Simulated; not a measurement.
Rb$_{2}$InAgCl$_{6}$ in space group Fm-3m (No. 225; Rb on 8c, In on 4a, Ag on 4b, Cl on 24e) under volume change, DFT-LDA with PAW potentials, atoms relaxed at each volume in a fixed cubic cell.

```csv
V (Å³/atom),E − E(relaxed) (meV/atom),P (GPa),gap on the k-mesh (eV)
23.567,32.7,4.96,0.58
24.344,?,?,?
25.120,3.2,1.35,0.58
25.897,0.0,0.00,0.59
26.674,2.8,-1.12,0.60
27.451,?,?,?
28.228,22.3,-2.78,0.66
```

Q: Some entries are withheld; supply them.

A: 
- 27.451, E − E(relaxed) (meV/atom): 10.5
- 27.451, P (GPa): -2.04
- 27.451, gap on the k-mesh (eV): 0.63
- 24.344, E − E(relaxed) (meV/atom): 13.6
- 24.344, P (GPa): 2.99
- 24.344, gap on the k-mesh (eV): 0.58

Q: What does a third-order Birch–Murnaghan fit give for V₀, B₀ and B′?

A: V₀ = 25.90 Å³/atom, B₀ = 40.8 GPa, B′ = 5.4.

The workflow started from a Materials Project entry (that database holds measured and hypothetical structures alike); the Crystallography Open Database copy checked does not list it. Its standing as an ambient phase is unchecked. The LDA relaxation kept the symmetry of its start. At this level the phase is dynamically unstable (imaginary phonons). No spin polarisation was allowed. Scalar-relativistic: spin–orbit coupling is off unless named, which matters more the heavier the elements.

Potentials: the later of the program's two PAW sets.
